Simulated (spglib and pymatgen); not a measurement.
```cif
data_Mo8N8
_chemical_formula_sum 'Mo8 N8'
_space_group_name_H-M_alt 'P63mc'
_space_group_IT_number 186
_space_group_name_Hall 'P 6c -2c'
_cell_length_a 5.74304
_cell_length_b 5.74304
_cell_length_c 5.64356
_cell_angle_alpha 90.000
_cell_angle_beta 90.000
_cell_angle_gamma 120.000
loop_
_atom_site_label
_atom_site_type_symbol
_atom_site_symmetry_multiplicity
_atom_site_Wyckoff_symbol
_atom_site_fract_x
_atom_site_fract_y
_atom_site_fract_z
_atom_site_occupancy
Mo1 Mo 6 c 0.51426 0.02852 0.49264 1
Mo2 Mo 2 a 0.00000 0.00000 0.48566 1
N1 N 6 c 0.16649 0.33298 0.24876 1
N2 N 2 b 0.66667 0.33333 0.21714 1
```

Compute the powder pattern for Cu Kα radiation (λ = 1.54184 Å).

Simulated powder pattern, Cu Kα, λ = 1.54184 Å (kinematic, ideal powder, no thermal factors, no anomalous dispersion; the 30 strongest lines at most, above 1 %, up to 2θ = 90°):

| 2θ (°) | d (Å) | I/Imax (%) | hkl |
|---|---|---|---|
| 23.85 | 3.731 | 4.6 | (1 0 -1 1) |
| 31.71 | 2.822 | 40 | (0002) |
| 36.12 | 2.487 | 93 | (2 0 -2 0) |
| 39.60 | 2.276 | 2.3 | (2 0 -2 1) |
| 48.81 | 1.866 | 100 | (2 0 -2 2) |
| 51.22 | 1.784 | 5.1 | (2 1 -3 1) |
| 57.98 | 1.591 | 3.7 | (3 0 -3 1) |
| 64.95 | 1.436 | 21 | (2 2 -4 0) |
| 66.24 | 1.411 | 7.3 | (0004) |
| 70.87 | 1.330 | 1.5 | (2 1 -3 3) |
| 74.09 | 1.280 | 18 | (2 2 -4 2) |
| 76.61 | 1.244 | 1.6 | (3 0 -3 3) |
| 76.63 | 1.243 | 8.8 | (4 0 -4 0) |
| 77.84 | 1.227 | 20 | (2 0 -2 4) |
| 85.30 | 1.138 | 17 | (4 0 -4 2) |
| 87.15 | 1.118 | 3.9 | (3 2 -5 1) |

Coordinates from mp-2811 of the Materials Project (computed, not measured). (spglib and pymatgen; tolerance 0.01 Å.)
